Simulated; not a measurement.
Polymorphs of C, each relaxed with HSE06 in a plane-wave PAW code:

A: diamond (Fd-3m)
a = b = c = 3.546 Å, α = β = γ = 90.00°

| atom | site | symmetry | x | y | z |
|---|---|---|---|---|---|
| C | 8a | -43m | 0.0000 | 0.0000 | 0.0000 |

B: rhombohedral graphite (R-3m)
a = b = 2.450 Å, c = 12.273 Å, α = β = 90.00°, γ = 120.00°

```csv
atom,site,symmetry,x,y,z
C,6c,3m,0.0000,0.0000,0.1667
```

C: lonsdaleite (P6_3/mmc)
a = 2.4934 Å, b = 2.4934 Å, c = 4.1495 Å, α = 90.00°, β = 90.00°, γ = 120.00°

```json
[
 {"atom": "C", "site": "4f", "symmetry": "3m.", "x": "0.3333", "y": "0.6667", "z": "0.0628"}
]
```

Put the candidates in order of energy per atom at 0 K, lowest first, for HSE06.

B (+0 meV/atom), A (+66 meV/atom), C (+93 meV/atom)

Give the gaps of A and C.

A 5.33 eV; C 4.33 eV.

B is a semimetal. HSE06 was run without a dispersion correction, so B's layers lie much too far apart and its energy lacks most of the binding between them. The usual ambient phase, hexagonal graphite, is not among the candidates. All cells were relaxed under the symmetry of their starts (and spin orders); stability against distortions was not tested throughout.

Potentials: the later of the program's two PAW sets.
